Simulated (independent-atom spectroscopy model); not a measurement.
Model calculation of the refractive index n = 1 − δ + i β from Henke atomic scattering factors, independent atoms; the tables cover 30 eV to 30 keV.

The intended calculation: KThP₃O₁₀, density 3.977 g/cm³, photon energy 9251.7 eV.

Question: The run returned δ = 8.550e-07 and β = 4.675e-08. What was wrong with the input?

Answer: The density was typed ten times too small, and δ and β scale with it. The sound input gives δ = 8.550e-06 and β = 4.675e-07. The typed input was:

```yaml
formula: KThP3O10
density: 0.3977   # g/cm3
photon_energy: 9251.7   # eV
```
